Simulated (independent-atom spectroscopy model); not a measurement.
**Neutron scattering length density of V₂NiS₄**

Material: V₂NiS₄, density 4.654 g/cm³ (from a DFT-relaxed cell). Computed from tabulated neutron scattering lengths and cross sections; absorption goes as the wavelength, and magnetic scattering is left out.

Wavelength 1.54 Å.

```
Scattering length density                                : 2.02 × 10⁻⁶ Å⁻²
Critical q                                               : 0.0101 Å⁻¹
Absorption coefficient                                   : 0.139 cm⁻¹
Incoherent coefficient                                   : 0.149 cm⁻¹
N × coherent cross section (no crystal structure)        : 0.169 cm⁻¹
1/e length, absorption and incoherent                    : 34.6 mm
X-ray scattering length density at Cu Kα (rₑNΣf₁, Henke) : 37.3 × 10⁻⁶ Å⁻²
```
